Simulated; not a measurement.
**Vacancy on the Cl site of ThCl4**

Level of theory: DFT, PBEsol, scalar-relativistic, no spin polarisation; plane waves to 420 eV with PAW datasets, Γ-centred 3×3×3 mesh, 0.05 eV Gaussian smearing; PAW files: the program's generated set soft_2.

The chain of runs began from a structure of the Materials Project database, expanded in volume; all values here are this work's own. Such entries can be computed or ordered models and not known phases.

One Cl atom is removed from a 1×1×2 supercell (20 sites) at the volume of the relaxed crystal; the cell stays neutral and its atoms are relaxed. The perfect supercell:

```xyz
20
Lattice="-3.2183 3.2183 6.3824 3.2183 -3.2183 6.3824 6.4366 6.4366 -12.7647" Properties=species:S:1:pos:R:3 pbc="T T T"
Cl    1.3993    2.1616    0.9784
Cl    4.2750    1.3993   -0.9784
Cl    4.2750   -1.8190    4.1696
Cl    2.1616    1.8190    4.1696
Cl   -1.0567    1.8190    5.4040
Cl    5.0373    1.0567    2.2128
Cl    1.3993   -1.0567    2.2128
Cl    1.8190    1.0567    7.3607
Th    0.0000    3.2183    3.1912
Th    0.0000    0.0000    0.0000
Cl    4.6176    5.3799   -5.4040
Cl    7.4933    4.6176   -7.3607
Cl    7.4933    1.3993   -2.2128
Cl    5.3799    5.0373   -2.2128
Cl    2.1616    5.0373   -0.9784
Cl    8.2556    4.2750   -4.1696
Cl    4.6176    2.1616   -4.1696
Cl    5.0373    4.2750    0.9784
Th    3.2183    6.4366   -3.1912
Th    3.2183    3.2183   -6.3824
```

What does it cost to form the vacancy, with the atom put into elemental Cl in its standard state?

4.01 eV. So small a cell and so coarse a mesh can leave errors of tenths of an eV, and no charge states or corrections are included, none for the binding of the gas molecule. The vacancy's nearest images are 7.8 Å away.

The relaxed cell with the vacancy (pressure 0.1 GPa against 0.0 GPa without it; gap zero (metallic) against 3.70 eV):

```xyz
19
Lattice="-3.2183 3.2183 6.3824 3.2183 -3.2183 6.3824 6.4366 6.4366 -12.7647" Properties=species:S:1:pos:R:3 pbc="T T T"
Cl    1.4823    2.1720    1.0253
Cl    4.2702    1.3898   -0.9966
Cl    4.2801   -1.8003    4.2426
Cl    2.1928    1.8309    4.1492
Cl   -1.0174    1.7138    5.3613
Cl    4.9473    0.9758    2.1675
Cl    1.3634   -1.0971    2.4207
Cl    1.8181    1.0215    7.3247
Th   -0.0231    3.2169    3.1776
Th    0.1854   -0.0508    0.1021
Cl    4.6069    5.3489   -5.3849
Cl    7.5637    1.4739   -2.1709
Cl    5.3338    5.3288   -2.1416
Cl    2.1970    5.0463   -0.9760
Cl    8.1890    4.3286   -4.3838
Cl    4.5983    2.1744   -4.1592
Cl    5.0375    4.2546    0.9067
Th    3.0719    6.3542   -3.2802
Th    3.2120    3.1931   -6.4063
```

The vacancy cell holds 153 electrons, an odd number, and the run has no spin polarisation, so a defect level in the gap is forced to be half filled. That is an artefact: a real vacancy here would be charged or spin-polarised, and the energies here would change.

Atom 7 (Cl) hops into the vacancy (3.30 Å between the ideal sites). What barrier does a climbing-image nudged elastic band with 3 inner images give?

0.50 eV, with the band's forces under the loose tolerance of 0.08 eV/Å after 5 iterations. Energies along the band (eV): 0.00, 0.28, 0.50, 0.07, -0.05.

With an assumed attempt frequency of 10¹³ s⁻¹, how often would the atom hop at 300 K and at 1000 K?

Rate = ν exp(−E/k_BT): at 300 K, exp(−0.50/0.0259) gives about 4 × 10⁴ s⁻¹, at 1000 K, exp(−0.50/0.0862) gives about 3 × 10¹⁰ s⁻¹. An error of 0.1 eV in the barrier changes the rate at 300 K by a factor of about 50. The two ends differ by 0.05 eV, so the way back has a barrier of 0.55 eV.

Run time of the band: 7 min on 8 threads of Arm Neoverse V1, on a shared host, peak memory 4 GiB.

For elements this heavy, spin–orbit coupling would shift levels and gaps; it isn't included here. The cell is a metal with an odd number of electrons, and spin polarisation wasn't tried. The k-mesh is coarse, so small energy differences aren't converged.
